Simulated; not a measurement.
### Question
Monolayer Ru (flat honeycomb-type, P6/mmm in the vacuum cell, 2 atoms) is relaxed with plane-wave PAW PBE. What in-plane lattice constant results?

### Answer
a = 3.961 Å.

Electronic character: metallic. Work function: 5.64 eV. Gap with spin–orbit coupling: none. Highest zone-centre frequency: 204 cm⁻¹. Dynamical stability at Γ: unstable, down to 219i cm⁻¹.

The layer was typed in or built on a layer type; whether it exists free-standing was not checked. It is flat by the symmetry kept. The PBE relaxation kept the symmetry of its start. The workflow began spin-polarised and lost its moments. As this level gives no gap, phonon frequencies hold no LO–TO term and depend on the k-mesh and smearing (Fermi–Dirac, 0.1 eV here). Scalar-relativistic: spin–orbit coupling is off unless named, which matters more the heavier the elements.

Potentials: the later of the program's two PAW sets.
